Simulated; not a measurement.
TiO2:
```yaml
crystal:
  lattice:
    - [6.09539, 1.86666, 0.00000]
    - [-6.09539, 1.86666, 0.00000]
    - [-1.91885, 0.00000, 6.27453]
  atoms:
    - { symbol: Ti, position: [0.80553, 0.19447, 0.71733] }
    - { symbol: Ti, position: [0.19447, 0.80553, 0.28267] }
    - { symbol: Ti, position: [0.10061, 0.89939, 0.70958] }
    - { symbol: Ti, position: [0.89939, 0.10061, 0.29042] }
    - { symbol: O, position: [0.05833, 0.94167, 0.37059] }
    - { symbol: O, position: [0.94167, 0.05833, 0.62941] }
    - { symbol: O, position: [0.63853, 0.36147, 0.70588] }
    - { symbol: O, position: [0.36147, 0.63853, 0.29412] }
    - { symbol: O, position: [0.13294, 0.86706, 0.00369] }
    - { symbol: O, position: [0.86706, 0.13294, 0.99631] }
    - { symbol: O, position: [0.73605, 0.26395, 0.34702] }
    - { symbol: O, position: [0.26395, 0.73605, 0.65298] }
```

Relaxed with r²SCAN.

Q: Give charges and volumes of the independent atoms from Bader basins, DFT-r²SCAN with PAW potentials.

A: 

| atom | Bader charge (e) | Bader volume (Å³) |
|---|---|---|
| Ti1 | +2.34 | 7.1 |
| Ti3 | +2.36 | 7.0 |
| O5 | -1.19 | 14.3 |
| O7 | -1.19 | 13.2 |
| O9 | -1.08 | 16.5 |
| O11 | -1.25 | 12.4 |

Space group C2/m. The first step of the workflow began from a Materials Project structure, measured or hypothetical; the Crystallography Open Database copy checked does not list it. It is not the phase usual at ambient conditions (space group No. 61, 136, 141). The r²SCAN relaxation kept the symmetry of its start; whether a distortion lowers the energy is not shown. The run is not spin-polarised.

Potentials: the earlier of the program's two PAW sets. The files were generated under PBE; for other functionals the program regenerates the frozen cores, and for LDA and PBEsol the local potential too.
